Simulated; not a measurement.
## WC-type AcSb

The computed numbers are results of PBEsol, scalar-relativistic (no spin polarisation) in a plane-wave PAW code at 600 eV, 8×8×8 k-mesh, Gaussian smearing of 0.05 eV. The datasets are the program's generated set soft_2.

```xyz
2
Lattice="4.5671 0.0000 0.0000 -2.2835 3.9552 0.0000 0.0000 0.0000 4.2060" Properties=species:S:1:pos:R:3 pbc="T T T"
Ac    0.0000    0.0000    0.0000
Sb    2.2835    1.3184    2.1030
```

The structure was built from a prototype; whether the compound forms in it isn't claimed.

The run above is the reference. The same cell was run again with other input settings; several of them aren't fit for production, so the rows show the settings' effect and aren't properties of the material.

```tsv
keys changed	outcome	ΔE (meV/atom)	P (GPa)	gap on the mesh (eV)	cell moment (μB)	largest force component (eV/Å)	SCF iterations	rough core-seconds	new warnings
none (reference)	converged	0.0	0.0	0.06	–	0.000	–	–	–
hamiltonian.hubbard: {"sites": [{"species": "Ac", "l": "f", "u_eff": 1.0}], "double_counting": "fll"}	converged	–	0.4	0.02	–	0.000	8	22	filled band counts differ across k points
hamiltonian.hubbard: {"sites": [{"species": "Ac", "l": "f", "u_eff": 3.0}], "double_counting": "amf"}	converged	–	0.0	0.06	–	0.000	7	22	–
scf.mixing.preconditioner: "kerker_dos"; scf.eigensolver.kind: "davidson"	converged	0.0	0.0	0.06	–	0.000	8	30	–
scf.initial_density.chi_scale: 0.3; crystal.symmetry: {"detect": false}	converged	0.0	0.0	0.06	–	0.000	10	110	–
```

ΔE is the energy with the smearing extrapolated to zero. It is left out where the change alters the Hamiltonian or the spin treatment. The varied runs start from atomic densities (corrected by the program's trained start where that serves), with the default search for lower states unless a row changes it.

(1) What happens with these changes: hamiltonian.xc: "pbesol" → "revpbe"?

Answer:

(1) outcome converged, P (GPa) 3.0, gap on the mesh (eV) 0.06, largest force component (eV/Å) 0.000, SCF iterations 8, rough core-seconds 18.

For this crystal the k-mesh misses a band edge: under PBEsol at the relaxed cell a band path gives a gap of zero (metallic) where the mesh alone gives 0.06 eV, so gaps on the mesh are upper bounds.

Of the reference: For elements this heavy, spin–orbit coupling would shift levels and gaps; it isn't included here.

Hardware for the timed runs behind this: 4 threads of Arm Neoverse V1. The hosts were shared with other jobs. The program was a development build.
